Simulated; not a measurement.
A comparison from first-principles data. The pitch of a micro-beam scales with √(E/ρ), and the ratio of shear to bulk modulus hints at brittleness.

The yardstick is TiN. A doubly clamped beam 5 μm long and 100 nm thick, first flexural mode, no residual stress.

Levels of theory: K, G: r²SCAN, elastic tensor, Hill average; density, volume per atom: r²SCAN, relaxed cell.

Runs started from generated or typed cells of the structure named: ZrN; TaC; WC; TiN. Spin–orbit coupling is left out unless named.

| crystal | K (GPa) | G (GPa) | density (g/cm³) | V (Å³/atom) |
|---|---|---|---|---|
| ZrN (rock salt) | 263 | 159 | 7.25 | 12.06 |
| TaC (rock salt) | 339 | 232 | 14.43 | 11.10 |
| WC (P-6m2) | 403 | 298 | 15.61 | 10.41 |
| TiN (rock salt), reference | 296 | 202 | 5.42 | 9.48 |

The figures follow from the printed values by these rules: Pugh ratio k = G/K (over about 0.57 points to brittle, under it to ductile behaviour); E = 9KG/(3K + G); bar speed = √(E/ρ); f = 1.028 √(E/ρ) t/L², in MHz for km/s, nm and μm.

From the table, find G/K, E, bar speed and beam frequency for TaC.


- k = 232/339 = 0.68
- E = 9 × 339 × 232/(3 × 339 + 232) = 566.7 GPa
- bar speed: √(566.7/14.43) = 6.27 km/s
- f = 1.028 × 6.27 × 100/5² = 25.8 MHz

Which order results for beam frequency (highest first)?

The same steps for every row:

```
crystal                     k = G/K  E (GPa)  bar speed (km/s)  beam frequency (MHz)
--------------------------  -------  -------  ----------------  --------------------
ZrN (rock salt)                0.60    397.0              7.40                  30.4
TaC (rock salt)                0.68    566.7              6.27                  25.8
WC (P-6m2)                     0.74    717.2              6.78                  27.9
TiN (rock salt), reference     0.68    493.7              9.54                  39.2
```

In order of beam frequency, highest first: TiN (39.2 ± 0.84), ZrN (30.4 ± 0.66), WC (27.9 ± 0.59), TaC (25.8 ± 0.55). The ± follows from allowances picked for this note (K 5 %, G 5 %, density 1 %), carried to first order and added in quadrature; ≈ joins neighbours closer than their two ± added in quadrature. 0 of the 3 others clearly beat the reference on this figure.

Polycrystal averages of solids that hold B, C, N, O or Si, with a universal anisotropy index under 0.8. Film stress and anchors shift real frequencies, and Pugh's ratio is a rule of thumb. Where several phases of a formula are at hand, those over 0.1 eV/atom above the lowest were not drawn (by r²SCAN where it compared them, else by the largest value; a layered or molecular lowest phase counts only with a dispersion term); other phases could lie lower still. The rows are a sample and no shortlist: familiar crystals first, some related and some not, whatever their agreement with measurement; tables with many equal figures were not kept. Limits of the draw: G over 60 GPa and over half of K, three elements at most and B, C, N, O or Si among them, no carbonates, anisotropy index under 0.8; for moduli and speeds, an anisotropy index under 2.5, no layered crystals; no unfamiliar magnets, and cubic perovskites only if shown or known to be stable. As a rule kept out of such tables: 4f compounds, open-shell compounds run without a Hubbard term, cells found unstable in the tests at hand, cells close to a higher symmetry, and runs set to a pressure or over 12 % in volume from the crystal's fullest run.
